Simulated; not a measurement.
Input file for the program:

Input:
```yaml
crystal:
  lattice:
    - [4.3684809229, 0.0, 0.0]
    - [0.0, 4.4047654593, 0.0]
    - [0.0, 0.0, 6.2618346865]
  atoms:
    - { symbol: Ge, position: [0.75, 0.0, 0.8903295556] }
    - { symbol: Ge, position: [0.25, 0.0, 0.1096704444] }
    - { symbol: Sn, position: [0.25, 0.5, 0.3568950198] }
    - { symbol: Sn, position: [0.75, 0.5, 0.6431049802] }
kpoints:
  mp_grid: { grid: [9, 9, 7] }
  band_path:
    path:
      - [[0.0, 0.0, 0.0], [0.5, 0.0, 0.0], [0.5, 0.5, 0.0], [0.0, 0.5, 0.0], [0.0, 0.0, 0.0], [0.0, 0.0, 0.5], [0.5, 0.0, 0.5], [0.5, 0.5, 0.5], [0.0, 0.5, 0.5], [0.0, 0.0, 0.5]]  # Γ-X-S-Y-Γ-Z-U-R-T-Z
      - [[0.5, 0.0, 0.0], [0.5, 0.0, 0.5]]  # X-U
      - [[0.0, 0.5, 0.0], [0.0, 0.5, 0.5]]  # Y-T
      - [[0.5, 0.5, 0.0], [0.5, 0.5, 0.5]]  # S-R
    npoints: 9
basis: { xc_grid: 2 }
hamiltonian:
  xc: pbe
  pseudopotentials: { kind: paw }
scf:
  n_extra_bands: 8
  convergence: { dr2_threshold: 0.0000000001 }
  occupations: { method: gaussian, width: 0.05 }
checkpoint: { write: metal.run }
output:
  forces: true
  stress: true
  eigenvalues: true
  cutoff_correction: 700 eV
  dos:
    e_range: [-15.0, 12.0]
    de: 0.05
    nscf_kmesh: { grid: [14, 14, 10] }
    projected: { site_lists: { cell: [Ge, Sn] } }
```

Output (shortened):

```
Pseudopotential: Ge, paw, valence charge 14
Pseudopotential: Sn, paw, valence charge 14
Functional definition: PBE
Crystal: 4 atoms, lattice volume = 120.491 Å³
Basis set: ecut = 420 eV, 2373 PW (Γ), exchange–correlation on 60×60×90 points (8 copies of the dense FFT grid, shifted against one another)
Bands: 36, of which v1, the nominal top of the filled ones, is band 28 counted from 1 (27 counted from 0)
Symmetry: 8 space group operations
Space group: Pmma (ITA 51), of the structure as read, at distance tolerance 4.9e-5 Å
k-points: 100 of 567
SCF iter   1: F=—  HF=-20638.152575 eV  |F-HF|=—  |Δ(HF+E_count)|=         —  Δρ=1.41e-3  dr2=6.15e-3  ethr=1.77e-3  ⟨swp⟩=6.7  Hψ=15272  notcnv=0  defer=8
preconditioner: auto → Kerker (q_TF=auto, 2.401 Å⁻¹)
SCF iter   2: F=—  HF=-20638.149816 eV  |F-HF|=—  |Δ(HF+E_count)|=   2.76e-3  Δρ=9.32e-4  dr2=2.54e-3  ethr=1.10e-5  ⟨swp⟩=2.1  Hψ=6041  notcnv=0  defer=68
SCF iter   3: F=—  HF=-20638.149548 eV  |F-HF|=—  |Δ(HF+E_count)|=   2.68e-4  Δρ=4.46e-4  dr2=4.44e-4  ethr=4.53e-6  ⟨swp⟩=2.0  Hψ=5119  notcnv=0  defer=68
SCF iter   4: F=—  HF=-20638.149490 eV  |F-HF|=—  |Δ(HF+E_count)|=   5.80e-5  Δρ=2.43e-4  dr2=7.01e-5  ethr=7.92e-7  ⟨swp⟩=2.2  Hψ=4129  notcnv=0  defer=68
SCF iter   5: F=—  HF=-20638.149541 eV  |F-HF|=—  |Δ(HF+E_count)|=   5.11e-5  Δρ=8.38e-5  dr2=1.24e-5  ethr=1.25e-7  ⟨swp⟩=2.0  Hψ=5132  notcnv=0  defer=68
SCF iter   6: F=—  HF=-20638.149547 eV  |F-HF|=—  |Δ(HF+E_count)|=   5.32e-6  Δρ=6.37e-5  dr2=4.46e-6  ethr=2.22e-8  ⟨swp⟩=2.0  Hψ=6126  notcnv=0  defer=68
SCF iter   7: F=—  HF=-20638.149546 eV  |F-HF|=—  |Δ(HF+E_count)|=   6.70e-7  Δρ=2.73e-5  dr2=1.00e-6  ethr=7.97e-9  ⟨swp⟩=2.0  Hψ=6129  notcnv=0  defer=68
SCF iter   8: F=—  HF=-20638.149546 eV  |F-HF|=—  |Δ(HF+E_count)|=   7.68e-8  Δρ=3.71e-6  dr2=3.03e-8  ethr=1.79e-9  ⟨swp⟩=2.0  Hψ=5134  notcnv=0  defer=68
SCF iter  12: F=-20638.149546 eV  HF=-20638.149546 eV  |F-HF|=3.64e-12  |Δ(HF+E_count)|=  1.27e-10  Δρ=9.25e-8  dr2=2.87e-11  ethr=1.00e-12  ⟨swp⟩=9.7  Hψ=13965  notcnv=0
SCF 1 converged in 12 iterations: F = -20638.149546 eV  dr2 = 2.87e-11
NSCF: frozen V_eff on 112 k-points
NSCF: frozen V_eff on 384 k-points
SCF converged after 12 iterations
Free energy (F): -20638.149546 eV
Harris-Foulkes:  -20638.149546 eV  (|F-HF|=3.64e-12)
Internal energy: -20638.149052 eV  (E = F + TS)
E sigma→0 (E₀):  -20638.149299 eV
Entropy (-TS):   -0.000494 eV (-0.124 meV/atom)
Estimated correction to a cutoff of 700 eV: -0.004410 eV
Fermi energy:    7.346053 eV
--- Per-component energies (eV) ---
  E_band       = -585.894732
  E_kinetic    = 594.328592
  E_local      = -7511.359175  (includes V_loc(G=0)·N_el)
  E_nonlocal   = 770.808955
  E_hartree    = 3608.404520
  E_xc         = -913.689560
  E_vxc        = -318.122530  (∫ρ·V_xc dr)
  E_paw        = -12313.769845  (= ΣΔE_a)
  E_vpaw       = -1338.360106  (= ΣTr[D̂ρ^β])
  E_aug_tail   = 0.000561  (compensation charges beyond the density's cutoff)
  E_ewald      = -4872.873100
  E_smearing   = -0.000494  (= −TS)
  E_closure    = 0.000000  (closes the sum)
  Σ components = -20638.149546   (vs F -20638.149546, Δ=0.00e0)
  [band-id]    e_kinetic+e_local+e_nonlocal+2·e_hartree+e_vxc+e_vpaw+e_augmentation_tail = -585.894661   (vs E_band -585.894732, Δ=7.05e-5)
--- Forces (eV/Å), atoms counted from 1 ---
  atom   1  Ge     0.00000000     0.00000000     0.00356541
  atom   2  Ge     0.00000000     0.00000000    -0.00356541
  atom   3  Sn     0.00000000     0.00000000    -0.00048094
  atom   4  Sn     0.00000000     0.00000000     0.00048094
  max |Σ_I F_I| component: 0.00e0 eV/Å
--- Stress (GPa, compression-positive) ---
       -0.000053       0.000000       0.000000
        0.000000      -0.001216       0.000000
        0.000000       0.000000      -0.002156
  P = ⅓ Tr σ = -0.0011 GPa (-0.011 kbar)
--- Band table (eV; the first three rows and the last of 100) ---
  k-point 0: bands = ["-17.3580", "-17.3282", "-17.3005", "-17.2979", "-17.2890", "-17.2672", "-17.2317", "-17.2216", "-17.2194", "-17.1897", "-14.2380", "-14.1059", "-14.0931", "-14.0404", "-14.0337", "-13.9532", "-13.9123", "-13.9077", "-13.8711", …
  k-point 1: bands = ["-17.3580", "-17.3282", "-17.3005", "-17.2979", "-17.2890", "-17.2672", "-17.2317", "-17.2216", "-17.2194", "-17.1898", "-14.2378", "-14.1058", "-14.0932", "-14.0404", "-14.0334", "-13.9535", "-13.9124", "-13.9077", "-13.8709", …
  k-point 2: bands = ["-17.3579", "-17.3282", "-17.3005", "-17.2979", "-17.2890", "-17.2672", "-17.2316", "-17.2216", "-17.2194", "-17.1898", "-14.2374", "-14.1056", "-14.0935", "-14.0403", "-14.0328", "-13.9542", "-13.9126", "-13.9077", "-13.8705", …
  k-point 99: bands = ["-17.3665", "-17.3578", "-17.2999", "-17.2976", "-17.2657", "-17.2614", "-17.2425", "-17.2348", "-17.1910", "-17.1812", "-14.1661", "-14.1357", "-14.0594", "-14.0574", "-13.9880", "-13.9572", "-13.9285", "-13.9204", "-13.8612", …
```

Cost: very roughly 120 core-seconds on shared cores.

The start of the workflow was typed in or built on a structure type; neither database checked (COD, Materials Project) lists it. Its standing as an ambient phase is unchecked. Symmetry was held in the PBE relaxation; whether a distortion lowers the energy is not shown. Spin–orbit coupling is left out wherever it is not named.

Potentials: the later of the program's two PAW sets.

The program is a plane-wave DFT code.
